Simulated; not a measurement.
BP (wurtzite, P6_3mc) at seven volumes, plane-wave PAW HSE06, shape and atoms relaxed at each. One row is withheld.

| V (Å³/atom) | P (GPa) |
|---|---|
| 10.530 | 19.69 |
| 10.877 | 12.19 |
| 11.224 | 5.68 |
| 11.571 | 0.04 |
| 11.918 | -4.86 |
| 12.265 | -9.10 |
| 12.612 | ? |

Task: Fit the shown pressures and predict the withheld one.

Result: P = (3/2)B₀(x^(7/2) − x^(5/2))[1 + (3/4)(B′ − 4)(x − 1)] with x = (V₀/V)^(2/3). Least squares on the six rows gives V₀ = 11.574 Å³/atom, B₀ = 175 GPa, B′ = 3.72. At V = 12.612, x = 0.9444 and P = -12.81 GPa. The run itself gave -12.79 GPa.

The workflow started from a Materials Project entry (that database holds measured and hypothetical structures alike); the Crystallography Open Database copy checked does not list it. It is not the phase usual at ambient conditions (space group No. 216). Symmetry was held in the HSE06 relaxation; whether a distortion lowers the energy is not shown.

Potentials: the earlier of the program's two PAW sets. The files were generated under PBE; for other functionals the program regenerates the frozen cores, and for LDA and PBEsol the local potential too.
